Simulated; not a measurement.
YSn3: stiffness from a series of strains

```xyz
4
Lattice="4.6660 0.0000 0.0000 0.0000 4.6660 0.0000 0.0000 0.0000 4.6660" Properties=species:S:1:pos:R:3 pbc="T T T"
Y     0.0000    0.0000    0.0000
Sn    0.0000    2.3330    2.3330
Sn    2.3330    0.0000    2.3330
Sn    2.3330    2.3330    0.0000
```

Atom numbers follow the list: Y1, Sn2, Sn3, Sn4.

The cell is COD entry 4343790, as deposited and not checked against the literature; nothing was relaxed.

Spin polarisation is left out, and whether a magnetic state lies lower isn't shown here.

Spin–orbit coupling is left out, though it moves levels of the heavy atoms by tenths of an eV or more.

All numbers below come from DFT, PBEsol, all-electron LAPW, scalar-relativistic.

Settings: a Γ-centred 8×8×8 k mesh, Fermi–Dirac smearing of 0.05 eV, basis error target 1 meV/atom, no spin polarisation.

The strain is applied along the Cartesian axes of the cell as listed (the other components stay zero). Fractional coordinates are held (clamped ions).

σ is the change of stress from the unstrained cell, whose pressure is -0.83 GPa (positive in compression); in σ tension is positive, so slopes are stress–strain coefficients at that pressure. In a metal the k mesh adds noise.

Only quantities that a quadratic follows smoothly over the whole series are listed; rougher ones are left out.

```tsv
εxx = εyy	σzz (GPa)	σxx (GPa)
-0.0200	-2.56	-2.76
-0.0100	-1.25	-1.29
0.0000	0.00	0.00
0.0200	2.08	2.26
```

Question: Fit the series and read off the stiffness at zero strain.

Answer: Least-squares fits y = p0 + p1 x + p2 x² to the rows give σzz (GPa): p1 = 116, p2 = -570; σxx (GPa): p1 = 125, p2 = -650. So 2 C12 = 116 GPa and C11 + C12 = 125 GPa.

Question: One run, at εxx = εyy = 0.0100, is withheld. Predict its row.

Answer: The fits give 1.09, 1.20; the run gave 1.13, 1.17.

Cost: 5 timed runs behind this (inputs of 4 atoms) needed 30 s to 1.7 min of wall time each (median 98 s), on one thread of Arm Neoverse V1 or Intel Xeon 6975P-C (Granite Rapids). Launch command: `dft run input.yaml --threads 1 --pin off --max-ram 4096MiB --backend cpu --events-out ev --progress --plain --runs-dir out`. The hosts were shared, so the times are rough. The program was a development build.
